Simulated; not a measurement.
A run. Input:

Input:
```yaml
crystal:
  lattice:
    - [4.0695806559, 0.0, 0.0]
    - [0.0, 4.0695806559, 0.0]
    - [0.0, 0.0, 5.5483741233]
  atoms:
    - { symbol: Mn, position: [0.0, 0.0, 0.0], spin: 4.25 }
    - { symbol: Se, position: [0.0, 0.5, 0.25], spin: 0.0 }
    - { symbol: Mn, position: [0.5, 0.5, 0.5], spin: -4.25 }
    - { symbol: Se, position: [0.5, 0.0, 0.75], spin: 0.0 }
kpoints:
  mp_grid: { grid: [7, 7, 5] }
hamiltonian:
  xc: pbesol
  pseudopotentials: { kind: paw }
magnetization: { spin_polarized: true }
scf:
  occupations: { method: gaussian, width: 0.02 }
dielectric: {}
```

Output (shortened):

```
Pseudopotential: Mn, paw, valence charge 15
Pseudopotential: Se, paw, valence charge 16
Functional definition: PBEsol
a single point of the input's cell can leave the moments in the input for a lower state (scf.lower_state_search) …
Crystal: 4 atoms, lattice volume = 91.889 Å³
Basis set: ecut = 420 eV, 1819 PW (Γ), exchange–correlation on 60×60×80 points (8 copies of the dense FFT grid, shifted against one another)
Bands: 43, of which v1, the nominal top of the filled ones, is band 31 counted from 1 (30 counted from 0)
Symmetry: 8 space group operations
Space group: P-4m2 (ITA 115), of the structure as read, at distance tolerance 4.5e-5 Å
k-points: 30 of 245 (time reversal used)
Starting moments: Σ|m| = 8.5 μB on 2 of 4 sites
Starting magnetic order: antiferromagnet; a translation exchanges its spin sublattices: spin-degenerate at every k-point
SCF 1 converged in 11 iterations: F = -18587.107214 eV  dr2 = 4.42e-10
a single point of the input's cell can leave the moments in the input for a lower state (scf.lower_state_search) …
Crystal: 4 atoms, lattice volume = 91.889 Å³
k-points: 72 of 245 (irreducible under 2 space group operations, time reversal used)
Stability of the state it starts from, as read at its close in the collinear treatment …
Starting moments: Σ|m| = 8.5 μB on 2 of 4 sites; this step starts from the density that it was given
spin-down is spin-up translated by (0.5, 0.5, 0.5) …
iter 1 solved again at ethr=1.42e-7 eV; its pass at ethr=3.10e-3 eV (dr2=8.80e-5 eV) is discarded
SCF iter   1: F=—  HF=-18587.107218 eV  |F-HF|=—  |Δ(HF+E_count)|=         —  Δρ=5.51e-7 (↑5.51e-7 ↓5.51e-7)  dr2=4.58e-10  dr2_m=7.87e-11  M=0.000 μB ∫|m|=8.743 μB  β_m=0.65  ethr=1.42e-7  ⟨swp⟩=3.0  Hψ=19356  notcnv=0
preconditioner: auto → Resta (q_TF=auto, 2.555 Å⁻¹)
spin=Collinear: Resta preconditioning applied to the charge; magnetization (m = ρ↑ − ρ↓) channel mixes plain (no charge-response kernel on spin).
SCF iter   2: F=—  HF=-18587.107214 eV  |F-HF|=—  |Δ(HF+E_count)|=   4.35e-6  Δρ=4.24e-7 (↑4.24e-7 ↓4.24e-7)  dr2=1.45e-10  dr2_m=9.67e-11  M=0.000 μB ∫|m|=8.743 μB  β_m=0.35  ethr=1.00e-12  ⟨swp⟩=3.2  Hψ=7579  notcnv=0
SCF iter   3: F=—  HF=-18587.107214 eV  |F-HF|=—  |Δ(HF+E_count)|=  1.27e-10  Δρ=1.78e-7 (↑1.78e-7 ↓1.78e-7)  dr2=3.69e-11  dr2_m=1.75e-11  M=0.000 μB ∫|m|=8.743 μB  β_m=0.68  ethr=1.00e-12  ⟨swp⟩=2.2  Hψ=3557  notcnv=0
SCF iter   4: F=-18587.107214 eV  HF=-18587.107214 eV  |F-HF|=5.46e-11  |Δ(HF+E_count)|=  4.00e-11  Δρ=1.64e-7 (↑1.64e-7 ↓1.64e-7)  dr2=4.24e-11  dr2_m=8.46e-12  M=0.000 μB ∫|m|=8.743 μB  ethr=1.00e-12  ⟨swp⟩=2.0  Hψ=8133  notcnv=0
SCF 2 converged in 4 iterations: F = -18587.107214 eV  dr2 = 4.24e-11
NSCF: frozen V_eff on 7 k-points
spin-down is spin-up translated by (0.5, 0.5, 0.5) …
DFPT response loops at Γ: preconditioner auto → Resta (q_TF=auto, 2.555 Å⁻¹)  ε∞=7.6 (no band partly filled) …
── the response to a field inside a basis, on 8×8×6 k-points: an SCF that follows is theirs, and a resumed run solves both again ──
Crystal: 4 atoms, lattice volume = 91.889 Å³
Bands: 32, of which v1, the nominal top of the filled ones, is band 31 counted from 1 (30 counted from 0)
k-points: 30 of 384 (time reversal used)
spin-down is spin-up translated by (0.5, 0.5, 0.5) …
SCF iter   1: F=—  HF=-18587.077195 eV  |F-HF|=—  |Δ(HF+E_count)|=         —  Δρ=7.40e-5 (↑7.40e-5 ↓7.40e-5)  dr2=5.92e-6  dr2_m=1.54e-6  M=0.000 μB ∫|m|=8.743 μB  β_m=0.65  ethr=1.00e-1
preconditioner: auto → Resta (q_TF=auto, 2.555 Å⁻¹)
spin=Collinear: Resta preconditioning applied to the charge; magnetization (m = ρ↑ − ρ↓) channel mixes plain (no charge-response kernel on spin).
SCF iter   2: F=—  HF=-18587.077205 eV  |F-HF|=—  |Δ(HF+E_count)|=   9.94e-6  Δρ=3.63e-5 (↑3.63e-5 ↓3.63e-5)  dr2=1.70e-6  dr2_m=3.40e-7  M=0.000 μB ∫|m|=8.743 μB  β_m=0.62  ethr=9.54e-9
SCF iter   3: F=—  HF=-18587.077207 eV  |F-HF|=—  |Δ(HF+E_count)|=   2.31e-6  Δρ=8.72e-6 (↑8.72e-6 ↓8.72e-6)  dr2=2.87e-7  dr2_m=1.07e-8  M=0.000 μB ∫|m|=8.743 μB  β_m=0.62  ethr=2.74e-9
SCF iter   4: F=—  HF=-18587.077208 eV  |F-HF|=—  |Δ(HF+E_count)|=   5.58e-7  Δρ=4.99e-6 (↑4.99e-6 ↓4.99e-6)  dr2=1.01e-7  dr2_m=5.01e-9  M=0.000 μB ∫|m|=8.743 μB  β_m=0.81  ethr=4.63e-10
SCF iter   5: F=-18587.077208 eV  HF=-18587.077208 eV  |F-HF|=5.35e-8  |Δ(HF+E_count)|=   7.04e-8  Δρ=4.20e-6 (↑4.20e-6 ↓4.20e-6)  dr2=7.05e-8  dr2_m=5.49e-10  M=0.000 μB ∫|m|=8.744 μB  ethr=1.63e-10
SCF 1 converged in 5 iterations: F = -18587.077208 eV  dr2 = 7.05e-8
DFPT response loops at Γ: preconditioner auto → Resta (q_TF=auto, 2.555 Å⁻¹)  ε∞=7.4 (no band partly filled) …
SCF converged after 4 iterations
Magnetization: 0.0000 μB (31.0000 up, 31.0000 down)
Absolute magnetization: 8.7475 μB (∫|ρ↑−ρ↓|, with the PAW one-centre terms)
Spin contamination: 4.4759 ħ² per cell (⟨S²⟩ above its minimum at these occupations)
Per-site moments (μB) at R_I (Å): [(3.880099107655842, 1.0158226157445047), (-1.8491016435670055e-16, 1.0158226157445047), (-3.880099107655842, 1.0158226157445047), (-9.610983743985047e-17, 1.0158226157445047)]
Free energy (F): -18587.107214 eV
Harris-Foulkes:  -18587.107214 eV  (|F-HF|=5.46e-11)
Internal energy: -18587.107214 eV  (E = F + TS)
E sigma→0 (E₀):  -18587.107214 eV
Fermi energy:    8.816383 eV
--- Per-component energies (eV) ---
  E_band       = -1424.792430
  E_kinetic    = 839.826371
  E_local      = -10014.364390  (includes V_loc(G=0)·N_el)
  E_nonlocal   = -681.733958
  E_hartree    = 4543.721535
  E_xc         = -427.846922
  E_vxc        = -480.347889  (∫ρ·V_xc dr)
  E_paw        = -6287.357497  (= ΣΔE_a)
  E_vpaw       = -175.613801  (= ΣTr[D̂ρ^β])
  E_aug_tail   = -0.001205  (compensation charges beyond the density's cutoff)
  E_ewald      = -6561.707350
  E_core_change = 2.356201  (= ΣΔE_core)
  E_smearing   =  0.000000  (= −TS)
  E_closure    = 0.000000  (closes the sum)
  Σ components = -18587.107214   (vs F -18587.107214, Δ=0.00e0)
  [band-id]    e_kinetic+e_local+e_nonlocal+2·e_hartree+e_vxc+e_vpaw+e_augmentation_tail = -1424.791801   (vs E_band -1424.792430, Δ=6.29e-4)
--- Band table (eV; the first three rows and the last of 144) ---
  k-point 0 ↑: bands = ["-72.4303", "-68.1368", "-41.3529", "-41.2956", "-41.2956", "-38.9808", "-38.9808", "-38.9788", "-38.9777", "-38.9699", "-38.9698", "-38.9698", "-38.9696", "-38.9681", "-38.9675", "-37.0923", "-37.0923", "-37.0915", "-5.1898", …
  k-point 1 ↑: bands = ["-72.4303", "-68.1368", "-41.3529", "-41.2956", "-41.2956", "-38.9809", "-38.9809", "-38.9793", "-38.9772", "-38.9698", "-38.9698", "-38.9698", "-38.9697", "-38.9681", "-38.9675", "-37.0923", "-37.0923", "-37.0914", "-5.1086", …
  k-point 2 ↑: bands = ["-72.4303", "-68.1368", "-41.3529", "-41.2956", "-41.2956", "-38.9809", "-38.9809", "-38.9798", "-38.9768", "-38.9698", "-38.9698", "-38.9698", "-38.9697", "-38.9681", "-38.9674", "-37.0923", "-37.0923", "-37.0914", "-4.8886", …
  k-point 71 ↓: bands = ["-72.4302", "-68.1367", "-41.3525", "-41.2958", "-41.2958", "-38.9798", "-38.9783", "-38.9776", "-38.9773", "-38.9721", "-38.9706", "-38.9699", "-38.9698", "-38.9681", "-38.9681", "-37.0961", "-37.0961", "-37.0912", "-4.3381", …
--- Dielectric response (ions clamped): 3 representative field directions + reference, inside a basis on a mesh of 384 k-points (Σ response iterations 15) ---
  ε∞ (high-frequency dielectric tensor):
        9.875148     0.000000     0.000000
        0.000000     9.875148     0.000000
        0.000000     0.000000    10.451201
  Born effective charges Z* (e; rows j = field, columns β = displacement):
    site 0:
         1.96338    0.00000    0.00000
         0.00000    1.96338    0.00000
         0.00000    0.00000    1.63305
    site 1:
        -1.96338    0.00000    0.00000
         0.00000   -1.96338    0.00000
         0.00000    0.00000   -1.63305
    site 2:
         1.96338    0.00000    0.00000
         0.00000    1.96338    0.00000
         0.00000    0.00000    1.63305
    site 3:
        -1.96338    0.00000    0.00000
         0.00000   -1.96338    0.00000
         0.00000    0.00000   -1.63305
  Z* charge neutrality: 9.085e-3 e pre-enforcement
  solved inside a basis spanned on kpoints, on 8×8×6 k-points, its susceptibility summed on 12×12×8: ε∞ is read to err by 4.2e-2, Z* by 2.1e-2 e (field_mesh …
```

Cost: about 8 core-minutes (a rough figure) on shared cores.

Space group I-4m2. The workflow started from an entry of the Crystallography Open Database (COD); the relaxed space group is not among those it files for this formula. COD files the formula under space group No. 186, 216, 225, and this cell is the zinc-blende form (No. 216), made slightly tetragonal by its antiferromagnetic order. The stable ambient form of bulk MnSe is rock salt (No. 225), not this one. Symmetry was held in the PBEsol relaxation, as lowered by the spin order; of distortions, only those at the zone centre were tested. Magnetic state: antiferromagnetic, chosen from 3 collinear starts compared on coarse meshes (ties went to the first, and starts can fall back to one state), not a proven ground state. No Hubbard U is applied. Point labels and valley counts follow the cell and symmetry of the run, lower than the named group. Scalar-relativistic: spin–orbit coupling is off unless named, which matters more the heavier the elements.

Potentials: the later of the program's two PAW sets.

The program is a plane-wave DFT code.
